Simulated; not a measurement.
RuRhN₂:
```yaml
crystal:
  lattice:
    - [1.37879, 0.79605, 6.38929]
    - [-1.37879, 0.79605, 6.38929]
    - [0.00000, -1.59209, 6.38929]
  atoms:
    - { symbol: Ru, position: [0.50000, 0.50000, 0.50000] }
    - { symbol: Rh, position: [0.00000, 0.00000, 0.00000] }
    - { symbol: N, position: [0.90029, 0.90029, 0.90029] }
    - { symbol: N, position: [0.09971, 0.09971, 0.09971] }
```

Relaxed with PBEsol. Special points in fractions of this cell's reciprocal vectors: Γ (0.000, 0.000, 0.000); T (0.500, 0.500, 0.500); H2 (0.823, 0.177, 0.500); H0 (0.500, -0.177, 0.177); L (0.500, 0.000, 0.000); S0 (0.339, -0.339, 0.000); S2 (0.661, 0.000, 0.339); F (0.500, 0.000, 0.500).

Question: List the band energies nearest the Fermi level at these points for PBEsol (plane waves, PAW).

Answer: In eV from the Fermi level; about four levels below and three above (degenerate sets whole), none deeper than 8.9 eV; … stands for higher levels left out; points with the same levels are listed once.

```tsv
k	below	above
Γ ↑	-1.06 -1.06 -0.81 -0.81	3.95 3.95 …
T ↑	-2.35 -2.35 -2.16 -2.16 -1.22	0.95 0.95 3.19 3.19
H2 ↑	-2.17 -1.43 -0.43 -0.26	0.44 2.28 3.78
L ↑	-3.27 -3.01 -1.45 -0.07	0.30 0.62 0.81
S0 ↑	-2.47 -2.17 -1.31 -0.70	0.00 0.38 2.25
F ↑	-2.33 -1.89 -1.46 -0.07	0.62 1.29 2.18
Γ ↓	-1.05 -1.05 -0.79 -0.79	3.99 3.99 …
T ↓	-2.35 -2.35 -2.09 -2.09 -1.18	0.96 0.96 3.23 3.23
H2 ↓	-2.16 -1.40 -0.39 -0.20	0.50 2.31 3.82
L ↓	-4.63 -3.25 -2.97 -1.44	0.04 0.31 0.62
S0 ↓	-2.46 -2.16 -1.29 -0.64	0.06 0.44 2.28
F ↓	-3.24 -2.30 -1.86 -1.45	0.04 0.62 1.35
```

Space group R-3m. The start of the workflow was typed in or built on a structure type; neither database checked (COD, Materials Project) lists it. Whether it is the stable phase at ambient conditions was not checked. The PBEsol relaxation kept the symmetry of its start; its stability against distortions is not shown here. The run is spin-polarised and keeps a weak ferromagnetic moment of 0.13 μB per cell, mostly on Ru (17×17×17 k-mesh, Gaussian smearing of 0.05 eV); this state was not shown to be the lowest. Its formation energy is positive at this level, so the cell may be metastable or incomplete. Spin–orbit coupling is left out wherever it is not named.

Potentials: the earlier of the program's two PAW sets. The files were generated under PBE; for other functionals the program regenerates the frozen cores, and for LDA and PBEsol the local potential too.
